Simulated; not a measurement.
With plane-wave PAW PBE, Sc in the diamond structure (Fd-3m) relaxes to a = 6.486 Å. Sc has 4 nearest neighbours from 2.81 Å (tetrahedral).

Electronic character: metallic (no gap).

The bulk modulus is 96 kbar.

The start of the workflow was typed in or built on a structure type; neither database checked (COD, Materials Project) lists it. It is not the phase usual at ambient conditions (space group No. 194). The PBE relaxation kept the symmetry of its start; whether a distortion lowers the energy is not shown. The run is not spin-polarised.

Potentials: the earlier of the program's two PAW sets.
